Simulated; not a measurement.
AlRu2C:
Space group P6₃/mmc (No. 194); a = 2.863 Å, b = 2.863 Å, c = 13.331 Å, α = 90.00°, β = 90.00°, γ = 120.00°

| atom | site | symmetry | x | y | z |
|---|---|---|---|---|---|
| Al | 2d | -6m2 | 0.6667 | 0.3333 | 0.2500 |
| Ru | 4f | 3m. | 0.3333 | 0.6667 | 0.0956 |
| C | 2a | -3m. | 0.0000 | 0.0000 | 0.0000 |

Relaxed with PBEsol.

**Question.** Decompose the optical modes at the zone centre into irreducible representations, and say which are infrared and Raman allowed.

**Answer.** Point group 6/mmm: Γ_opt = A1g + 2A2u + 2B1g + 2B2u + E1g + 2E1u + 2E2g + 2E2u. Infrared: A2u, E1u. Raman: A1g, E1g, E2g.

**Question.** Assign frequencies (DFPT, the unnamed program at the PBEsol level (PAW)).

**Answer.** E2u 47, E2g 62, E1g 77, B2u 139, E1u 149, E2g 151, B1g 199, A1g 238, A2u 347, B1g 366, E1u 411, E2u 417, B2u 611, A2u 622 cm⁻¹.

Subscripts of B labels follow the axes of the standard setting.

Space group P6_3/mmc. The start of the workflow was typed in or built on a structure type; neither database checked (COD, Materials Project) lists it. Its standing as an ambient phase is unchecked. The cell was relaxed with PBEsol under the symmetry of its start; of distortions, only those at the zone centre were tested. The run is not spin-polarised. As this level gives no gap, phonon frequencies hold no LO–TO term and depend on the k-mesh and smearing (Fermi–Dirac, 0.1 eV here).

Potentials: the earlier of the program's two PAW sets. The files were generated under PBE; for other functionals the program regenerates the frozen cores, and for LDA and PBEsol the local potential too.
